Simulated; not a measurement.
Notes on AgHgCS

```xyz
16
Lattice="8.6482 0.0000 0.0000 0.0000 4.1780 0.0000 0.0000 0.0000 8.4492" Properties=species:S:1:pos:R:3 pbc="T T T"
Hg    2.1621    2.0890    6.4926
Hg    6.4862    2.0890    1.9566
C     2.1621    0.0000    8.3140
C     6.4862    0.0000    0.1352
C     2.1621    0.0000    4.0920
C     6.4862    0.0000    4.3573
Ag    0.6642    0.0000    1.7414
Ag    3.6599    0.0000    1.7414
Ag    4.9883    0.0000    6.7078
Ag    7.9840    0.0000    6.7078
S     0.0502    2.0890    6.3344
S     4.2740    2.0890    6.3344
S     4.3743    2.0890    2.1148
S     8.5981    2.0890    2.1148
Hg    0.0000    2.0890    4.2246
Hg    4.3241    2.0890    4.2246
```

Method: r2SCAN, no spin polarisation; PAW, plane waves to 500 eV, 3×6×3 Γ-centred mesh, methfessel-paxton occupations (width 0.064 eV), atoms fixed.

**Question.** Which atom feels the largest force, and which way?

**Answer.** The largest is on S11 (and as large on other atoms): 5.58 eV/Å, components (-3.66, 0.00, 4.21). It makes 138° with the line to a nearest neighbour, Hg15 at 2.11 Å, pointing away from it.

**Question.** What is the formation energy?

**Answer.** 2.06 eV an atom against the elements' usual phases (free molecules for gases, crystals otherwise, with no correction for O₂ or N₂), so at this geometry it isn't bound against them. Relaxing would lower it.

**Question.** Is the cell too large or too small?

**Answer.** The pressure is 18.9 GPa (compression positive), so with the atoms held at these fractions the cell would first expand; the forces are large, so a full relaxation may end otherwise. The principal stresses 15.0, 18.8, 23.0 GPa differ, so its shape would change too.

**Question.** Is there a gap?

**Answer.** It is a metal, with about 15 states/eV a cell as the mean within 0.25 eV of the Fermi level, mostly C p (76 %).

Origin: a known structure type with other elements, at an estimated volume, so it need not be a known compound. Caveats: many states at the Fermi level without spin polarisation, so a magnetic state may lie lower; atoms or cell far from equilibrium.

The run behind this (16 atoms in its input) took 3.6 min on one thread (processor not recorded). The program was a development build.
